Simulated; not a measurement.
CdCl$_{2}$:
```cif
data_CdCl2
_chemical_formula_sum 'Cd1 Cl2'
_space_group_name_H-M_alt 'P 1'
_space_group_IT_number 1
_cell_length_a 7.11703
_cell_length_b 7.11703
_cell_length_c 7.11703
_cell_angle_alpha 31.867
_cell_angle_beta 31.867
_cell_angle_gamma 31.867
loop_
_space_group_symop_operation_xyz
  'x, y, z'
loop_
_atom_site_label
_atom_site_type_symbol
_atom_site_fract_x
_atom_site_fract_y
_atom_site_fract_z
_atom_site_occupancy
Cd1 Cd 0.00000 0.00000 0.00000 1
Cl1 Cl 0.26249 0.26249 0.26249 1
Cl2 Cl 0.73751 0.73751 0.73751 1
```

This is the PBE-relaxed structure.

### Question
All from the unnamed program at the PBE level (PAW), unless another level is named. Predict the band gap.

### Answer
3.65 eV (smallest direct gap 3.67 eV).

### Question
And the electron effective mass?

### Answer
0.41, 0.41, 0.64 mₑ (principal values).

### Question
Next, the valence-band maximum?

### Answer
at T.

### Question
Predict the conduction-band minimum.

### Answer
at Γ.

Space group R-3m. A made-up cell: these elements were put on the sites of a structure type; the Crystallography Open Database files this formula in space group No. 166, but the cells were not matched. Its standing as an ambient phase is unchecked. The cell was relaxed with PBE under the symmetry of its start; whether a distortion lowers the energy is not shown. The volume lies over 15 % above that of the usual cell of this phase: another minimum, or an error of the functional. A crystal of weakly bound layers computed without a dispersion correction: the cell and the soft elastic constants depend strongly on that. Spin–orbit coupling is left out wherever it is not named.

Potentials: the later of the program's two PAW sets.
